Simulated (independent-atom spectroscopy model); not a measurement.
**Ion backscattering of ScNiSn**

Material: ScNiSn, density 6.827 g/cm³ (from a cell in the Crystallography Open Database). Calculated for a thin film: kinematic factor at the mean atomic weight, Rutherford cross section in the laboratory frame with L'Ecuyer screening, area = atoms × cross section. Energy loss, isotope splitting and nuclear resonances are left out, resolution is ideal, and atoms about as light as the ion give no peak.

Conditions: 1 MeV ⁴He ions, scattering angle 170°.

| energy (keV) | assignment | relative intensity | kinematic factor | cross section (b/sr) |
| --- | --- | --- | --- | --- |
| 702 | Sc | 17.6 | 0.7016 | 2.27 |
| 763 | Ni | 31.5 | 0.7625 | 4.05 |
| 875 | Sn | 100.0 | 0.8747 | 12.9 |

Q: How do the shares of the listed intensity compare with the atomic fractions?

A: Sn: 67.1 % of the intensity, 33.3 % of the atoms; Ni: 21.1 % of the intensity, 33.3 % of the atoms; Sc: 11.8 % of the intensity, 33.3 % of the atoms. The Rutherford cross section grows roughly as Z².
